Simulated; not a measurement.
Simulated powder pattern, Cu Kα, λ = 1.54184 Å (kinematic, ideal powder, no thermal factors, no anomalous dispersion; the 30 strongest lines at most, above 1 %, up to 2θ = 90°):

| 2θ (°) | I/Imax (%) |
|---|---|
| 23.32 | 5.3 |
| 26.99 | 100 |
| 38.54 | 77 |
| 45.53 | 2.5 |
| 47.68 | 28 |
| 55.64 | 13 |
| 61.14 | 1.1 |
| 62.91 | 36 |
| 69.73 | 26 |
| 82.61 | 8.4 |
| 88.87 | 18 |

The pattern belongs to a structure relaxed with PBEsol (plane waves, PAW).

**Question.** Pick the material that matches.
A) LiBr, rock salt
B) PbSe, rock salt
C) SrTe, rock salt
D) BaTe, rock salt

**Answer.** C, SrTe, rock salt

**Question.** Give the lattice parameters.

**Answer.** a = 6.607 Å.

Space group Fm-3m (rock salt). The PBEsol relaxation kept the symmetry of its start. Spin–orbit coupling is left out wherever it is not named.

Potentials: the later of the program's two PAW sets.
